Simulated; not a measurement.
Al:
```
Al
1.0
    2.65856     0.00000     0.00000
   -1.32928     2.30238     0.00000
    0.00000     0.00000    26.00000
Al
1
Direct
  0.00000   0.00000   0.50000
```
The layer is periodic in x and y and isolated along z.

In-plane strain on the r²SCAN+D4-relaxed layer, atoms relaxed; r²SCAN+D4 (plane waves, PAW). Strained cells keep their symmetry and size, so buckling under compression is not allowed; words on stability below refer to the unstrained layer.

```tsv
strain x / y (%)	ΔE (meV/atom)	tension xx (N/m)	tension yy (N/m)	work function (eV)
-4 / -4	56.6	-4.17	-4.17	4.46
-2 / -2	13.1	-1.81	-1.81	4.45
-1 / 0	?	?	?	?
0 / 0	0.0	0.00	0.00	4.43
1 / 0	0.9	0.48	0.36	4.43
2 / 2	12.0	1.51	1.51	4.42
4 / 4	?	?	?	?
```

**Question.** Some entries are withheld; supply them.

**Answer.** 
- 4 / 4, ΔE (meV/atom): 45.9
- 4 / 4, tension xx (N/m): 2.73
- 4 / 4, tension yy (N/m): 2.73
- 4 / 4, work function (eV): 4.44
- -1 / 0, ΔE (meV/atom): 0.9
- -1 / 0, tension xx (N/m): -0.47
- -1 / 0, tension yy (N/m): -0.33
- -1 / 0, work function (eV): 4.44

Space group P6/mmm (flat triangular-type). The layer was typed in or built on a layer type; whether it exists free-standing was not checked. It is flat by the symmetry kept. Symmetry was held in the r²SCAN+D4 relaxation; whether a distortion lowers the energy is not shown. The pairwise dispersion correction was not fitted to metals.

Potentials: the later of the program's two PAW sets.
